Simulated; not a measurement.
Candidates compared on computed values. The energy that a pulse needs to warm a small volume, and the thermal time constant, scale with heat capacity per volume.

α-quartz SiO2 serves as the reference. A cube of 50 nm edge is warmed by 100 K from 300 K, with the heat capacity held at its 300 K value. All rows have a gap.

Methods, by column: C_V, highest phonon, zero-point energy, vibrational entropy: LDA, harmonic phonons over the whole zone; volume per atom: LDA, relaxed cell.

No claim is made that these are known or stable phases: GaAlN2 (P-4m2, tP4). Spin–orbit coupling is left out unless named.

```tsv
crystal	C_V at 300 K (J/(K·mol of atoms))	V (Å³/atom)	highest phonon (cm⁻¹)	zero-point energy (meV/atom)	vibrational entropy at 300 K (J/(K·mol of atoms))
α-quartz SiO2, reference	14.9	12.23	1233	104	14.3
MgF2 (rutile)	20.0	10.42	634	61	18.8
GaAlN2 (P-4m2, tP4)	16.3	10.64	830	88	13.2
KZnF3 (cubic perovskite)	22.4	12.55	554	40	29.7
```

Working rules: share of the Dulong–Petit value = C_V/24.94; C per volume = C_V/(0.6022 V); energy = C per volume × edge³ × ΔT, with 1 nm³ = 10⁻²¹ cm³.

Question: From the table, find share of 3R, heat capacity per volume and energy for KZnF3.

Answer: 
1. share of 3R: 100 × 22.4/24.94 = 90 %
2. heat capacity per volume: 22.4/(0.6022 × 12.55) = 2.964 J/(K·cm³)
3. energy: 2.964 × 50³ × 100 × 10⁻⁶ = 37 fJ

Question: Rank all rows by heat capacity per volume, lowest first.

Answer: The same steps for every row:

```
crystal                   share of 3R (%)  C per volume (J/(K·cm³))  energy (fJ)
------------------------  ---------------  ------------------------  -----------
α-quartz SiO2, reference               60                     2.023           25
MgF2 (rutile)                          80                     3.187           40
GaAlN2 (P-4m2, tP4)                    65                     2.544           32
KZnF3 (cubic perovskite)               90                     2.964           37
```

Ranking by heat capacity per volume, lowest first: α-quartz SiO2 (2.023 ± 0.11), GaAlN2 (P-4m2, tP4) (2.544 ± 0.14), KZnF3 (2.964 ± 0.16) ≈ MgF2 (3.187 ± 0.17). The ± follows from allowances picked for this note (C_V 2 %, volume per atom 4 %, 3 % for the model), carried to first order and added in quadrature; ≈ joins neighbours closer than their two ± added in quadrature. At the edge of that rule, so that a last digit could turn the call: KZnF3 and MgF2. 0 of the 3 others clearly beat the reference on this figure.

Constant-volume harmonic values; C_P is higher, by little in stiff crystals and by several percent in soft ones. Where several phases of a formula are at hand, those over 0.1 eV/atom above the lowest were not drawn (by r²SCAN where it compared them, else by the largest value; a layered or molecular lowest phase counts only with a dispersion term); other phases could lie lower still. Values belong to the structures named, which need not be the stable ones; other polymorphs differ. The rows are a sample and no shortlist: familiar crystals first, some related and some not, whatever their agreement with measurement; tables with many equal figures were not kept. Limits of the draw: crystals with a gap; no unfamiliar magnets, and cubic perovskites only if shown or known to be stable. As a rule kept out of such tables: 4f compounds, open-shell compounds run without a Hubbard term, cells found unstable in the tests at hand, cells close to a higher symmetry, and runs set to a pressure or over 12 % in volume from the crystal's fullest run.
